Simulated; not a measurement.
A starting guess for TiRh₃:

```xyz
4
Lattice="-1.8568 1.8568 4.1360 1.8568 -1.8568 4.1360 1.8568 1.8568 -4.1360" Properties=species:S:1:pos:R:3 pbc="T T T"
Rh     0.0000     0.0000     4.1360
Rh     0.0000     1.8568     2.0680
Rh     1.8568     0.0000     2.0680
Ti     0.0000     0.0000     0.0000
```

Q: What pressure does DFT-r²SCAN with PAW potentials find here?

A: -2.2 GPa.

Q: Cell and atoms are relaxed under the start's symmetry. What changes?

A: The volume shrinks by 1.5 % and the energy changes by -82 meV/atom; space group I4/mmm. Structure at the end of this first relaxation, on a 12×12×12 k-mesh:
```xyz
4
Lattice="-1.9246 1.9246 3.7911 1.9246 -1.9246 3.7911 1.9246 1.9246 -3.7911" Properties=species:S:1:pos:R:3 pbc="T T T"
Rh     0.0000     0.0000     3.7911
Rh     0.0000     1.9246     1.8955
Rh     1.9246     0.0000     1.8955
Ti     0.0000     0.0000     0.0000
```

A made-up cell: these elements were put on the sites of a structure type; neither database checked (COD, Materials Project) lists it. COD files the formula under space group No. 221. Its standing as an ambient phase is unchecked. The r²SCAN relaxation kept the symmetry of its start; whether a distortion lowers the energy is not shown. The run is not spin-polarised.

Potentials: the earlier of the program's two PAW sets. The files were generated under PBE; for other functionals the program regenerates the frozen cores, and for LDA and PBEsol the local potential too.
